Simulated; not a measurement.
InP:
```
CELL_PARAMETERS angstrom
      0.00000     2.93934     2.93934
      2.93934     0.00000     2.93934
      2.93934     2.93934     0.00000
ATOMIC_POSITIONS crystal
  In 0.00000 0.00000 0.00000
  P  0.75000 0.75000 0.75000
```

x, y and z are the axes in which the lattice vectors are written.

Task: Give the high-frequency dielectric tensor and the Born effective charge tensors of the independent atoms from DFPT, PBEsol (plane waves, PAW).

Result: 
ε∞:
```
11.6  0.00  0.00
0.00  11.6  0.00
0.00  0.00  11.6
```
Z* of atom 1 (In), rows: field, columns: displacement, in e:
```
2.52  0.00  0.00
0.00  2.52  0.00
0.00  0.00  2.52
```
Z* of atom 2 (P), rows: field, columns: displacement, in e:
```
-2.52   0.00   0.00
 0.00  -2.52   0.00
 0.00   0.00  -2.52
```

Space group F-43m (zinc blende). Symmetry was held in the PBEsol relaxation. Spin–orbit coupling is left out wherever it is not named.

Potentials: the earlier of the program's two PAW sets. The files were generated under PBE; for other functionals the program regenerates the frozen cores, and for LDA and PBEsol the local potential too.
